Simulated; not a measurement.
Input:

CaCd2As2:
Space group P-3m1 (No. 164); a = b = 4.408 Å, c = 7.195 Å, α = β = 90.00°, γ = 120.00°

```csv
atom,site,symmetry,x,y,z
Ca,1a,-3m.,0.0000,0.0000,0.0000
Cd,2d,3m.,0.6667,0.3333,0.3663
As,2d,3m.,0.3333,0.6667,0.2375
```

This is the r²SCAN-relaxed structure.

Problem. All from r²SCAN in a plane-wave PAW code, unless another level is named. Predict the Bader charges.

Solution. Ca +1.46, Cd +0.50, As -1.24 e.

The workflow started from a Materials Project entry (that database holds measured and hypothetical structures alike); the Crystallography Open Database files this formula in space group No. 164, but the cells were not matched. Its standing as an ambient phase is unchecked. Symmetry was held in the r²SCAN relaxation; whether a distortion lowers the energy is not shown.

Potentials: the later of the program's two PAW sets.
